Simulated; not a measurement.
Relaxed-ion elastic tensor of TiO₂ in space group Pbca (No. 61; Ti on 8c, O on 8c, O on 8c) in GPa (Voigt order), the unnamed program at the PBEsol level (PAW); density 4.16 g/cm³, 10.64 Å³ per atom.

```json
[
 {"": "1", "1": "303", "2": "174", "3": "152", "4": "0.0", "5": "0.0", "6": "0.0"},
 {"": "2", "1": "174", "2": "303", "3": "167", "4": "0.0", "5": "0.0", "6": "0.0"},
 {"": "3", "1": "152", "2": "167", "3": "316", "4": "0.0", "5": "0.0", "6": "0.0"},
 {"": "4", "1": "0.0", "2": "0.0", "3": "0.0", "4": "85.6", "5": "0.0", "6": "0.0"},
 {"": "5", "1": "0.0", "2": "0.0", "3": "0.0", "4": "0.0", "5": "104", "6": "0.0"},
 {"": "6", "1": "0.0", "2": "0.0", "3": "0.0", "4": "0.0", "5": "0.0", "6": "99.6"}
]
```

**Question.** Is the crystal mechanically stable?

**Answer.** Yes: the smallest eigenvalue of C is 85.6 GPa.

**Question.** Work out the Voigt, Reuss and Hill averages.

**Answer.** K_V = 212, K_R = 212, K_H = 212; G_V = 86.5, G_R = 83.8, G_H = 85.2 GPa.

**Question.** Give Young's modulus, Poisson's ratio, Pugh's ratio and the universal anisotropy index.

**Answer.** E = 9KG/(3K + G) = 225 GPa; ν = 0.32; K/G = 2.49 (ductile by the Pugh limit of 1.75); A_U = 5G_V/G_R + K_V/K_R − 6 = 0.16.

**Question.** Estimate the sound speeds and the Debye temperature.

**Answer.** v_l = √((K + 4G/3)/ρ) = 8850 m/s, v_t = √(G/ρ) = 4530 m/s, mean 5070 m/s; Θ = (h/k)(3n/4πV)^(1/3) v_m = 687 K.

**Question.** Solve the Christoffel equation for the three sound speeds along x, y, z.

**Answer.** Eigenvalues of C_ijkl n_j n_l equal ρv². In km/s, slowest first: x 4.90, 5.01, 8.55; y 4.54, 4.90, 8.53; z 4.54, 5.01, 8.72.

**Question.** How much does each axis shrink under pressure?

**Answer.** Linear compressibilities β_i = Σ_j S_ij (j = 1 to 3): x 1.6, y 1.5, z 1.6 per TPa.

The PBEsol relaxation kept the symmetry of its start. The run is not spin-polarised.

Potentials: the earlier of the program's two PAW sets. The files were generated under PBE; for other functionals the program regenerates the frozen cores, and for LDA and PBEsol the local potential too.
